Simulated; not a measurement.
## Profile along the As–B line in hypothetical BAs (rock salt)

hypothetical BAs (rock salt), conventional cell a = b = c = 4.6136 Å, α = β = γ = 90.00°. The calculation uses the primitive cell of 2 atoms, to which meshes and values per cell refer.

Fields along a shortest As–B line of a {100} plane (2.31 Å), from As to B, interpolated on the slice's grid (step about 0.2 Å). Computed with PBE (plane waves to 420 eV, PAW, scalar-relativistic). k mesh 17×17×17. Near the nuclei the fields are pseudised (PAW); where an atom keeps semicore shells as valence, they peak there. BAs was placed on the rocksalt prototype; in this space group it isn't among the measured cells at hand, so it is a hypothetical phase, unless it forms under other conditions; the measured ambient cells at hand have space group No. 216. BAs was relaxed with its symmetry unable to fall.

```json
[
 {"distance from As (Å)": "0.00", "valence electron density (e/Å³)": "33.93", "electron localisation function": "x"},
 {"distance from As (Å)": "0.23", "valence electron density (e/Å³)": "23.16", "electron localisation function": "x"},
 {"distance from As (Å)": "0.46", "valence electron density (e/Å³)": "7.76", "electron localisation function": "x"},
 {"distance from As (Å)": "0.69", "valence electron density (e/Å³)": "1.75", "electron localisation function": "0.59"},
 {"distance from As (Å)": "0.92", "valence electron density (e/Å³)": "0.67", "electron localisation function": "0.66"},
 {"distance from As (Å)": "1.16", "valence electron density (e/Å³)": "0.49", "electron localisation function": "0.71"},
 {"distance from As (Å)": "1.39", "valence electron density (e/Å³)": "0.48", "electron localisation function": "0.77"},
 {"distance from As (Å)": "1.62", "valence electron density (e/Å³)": "0.58", "electron localisation function": "0.75"},
 {"distance from As (Å)": "1.85", "valence electron density (e/Å³)": "0.64", "electron localisation function": "x"},
 {"distance from As (Å)": "2.08", "valence electron density (e/Å³)": "0.44", "electron localisation function": "x"},
 {"distance from As (Å)": "2.31", "valence electron density (e/Å³)": "0.24", "electron localisation function": "x"}
]
```

x: too close to a nucleus for the ELF to mean much.

Density on the As–B line (2.31 Å) at its local density minimum between the atoms, 1.3 Å from As: 0.47 e/Å³ (the pseudised density falls lower still close to the B nucleus). ELF at that point: 0.7. ELF maximum in the middle third of the As–B line: 0.77, 1.5 Å from As.
